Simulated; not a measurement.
GaAs:
```
CELL_PARAMETERS angstrom
      4.04959     0.00000     0.00000
     -2.02479     3.50705     0.00000
      0.00000     0.00000     6.67232
ATOMIC_POSITIONS crystal
  Ga 0.33333 0.66667 0.99994
  Ga 0.66667 0.33333 0.49994
  As 0.33333 0.66667 0.37406
  As 0.66667 0.33333 0.87406
```

Relaxed with PBE. Special points in fractions of this cell's reciprocal vectors: Γ (0.000, 0.000, 0.000); M (0.500, 0.000, 0.000); K (0.333, 0.333, 0.000); A (0.000, 0.000, 0.500); L (0.500, 0.000, 0.500); H (0.333, 0.333, 0.500).

**Question.** List the band energies nearest the valence-band maximum at these points for PBE in a plane-wave PAW code.

**Answer.** In eV from the valence-band maximum; about four levels below and three above (degenerate sets whole), none deeper than 8.9 eV; points with the same levels are listed once.

| k | below | above |
|---|---|---|
| Γ | -1.18 -1.18 -0.17 0.00 0.00 | 0.17 0.61 3.49 3.49 |
| M | -3.90 -2.57 -2.27 -1.15 | 1.36 2.18 3.79 |
| K | -4.29 -2.89 -2.89 -2.66 | 2.35 4.49 4.49 |
| A | -0.67 -0.67 -0.67 -0.67 | 1.31 1.31 4.28 4.28 4.28 4.28 |
| L | -2.10 -2.10 -1.98 -1.98 | 1.26 1.26 2.96 2.96 |
| H | -3.63 -3.63 -1.65 -1.65 | 2.00 2.00 4.76 4.76 |

Space group P6_3mc (wurtzite). The workflow started from a Materials Project entry (that database holds measured and hypothetical structures alike); the Crystallography Open Database copy checked does not list it. It is not the phase usual at ambient conditions (space group No. 216). Symmetry was held in the PBE relaxation; its stability against distortions is not shown here. Spin–orbit coupling is left out wherever it is not named.

Potentials: the later of the program's two PAW sets.
